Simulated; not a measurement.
Gd (hcp (Mg type)), relaxed and computed with several functionals (plane waves, PAW).

```csv
functional,a (Å),c (Å),V (Å³/atom),B₀ by P(V) fit (GPa),spin order and moments (μB)
PBE,3.619,5.799,32.89,33.7,antiferromagnetic; net 0.00 per atom; largest site about 7.5
LDA,3.478,5.522,28.92,41.3,antiferromagnetic; net 0.00 per atom; largest site about 7.4
PBE+D3(BJ),3.541,5.659,30.72,36.8,antiferromagnetic; net 0.00 per atom; largest site about 7.5
PBEsol,3.540,5.645,30.63,37.3,antiferromagnetic; net 0.00 per atom; largest site about 7.4
```

Caveat: real hcp Gd orders ferromagnetically, so every row here describes an antiferromagnetic state that is not the metal's observed order. Open 4f shells can settle in a state that is not the lowest. Spin orders computed, not proven ground states: Gd, hcp (Mg type) with PBE antiferromagnetic; Gd, hcp (Mg type) with LDA antiferromagnetic; Gd, hcp (Mg type) with PBE+D3(BJ) antiferromagnetic; Gd, hcp (Mg type) with PBEsol antiferromagnetic. All cells were relaxed under the symmetry of their starts (and spin orders); stability against distortions was not tested throughout. No Hubbard U is applied. Scalar-relativistic: spin–orbit coupling is off unless named, which matters more the heavier the elements.

Potentials: the later of the program's two PAW sets.

The program is a plane-wave DFT code.
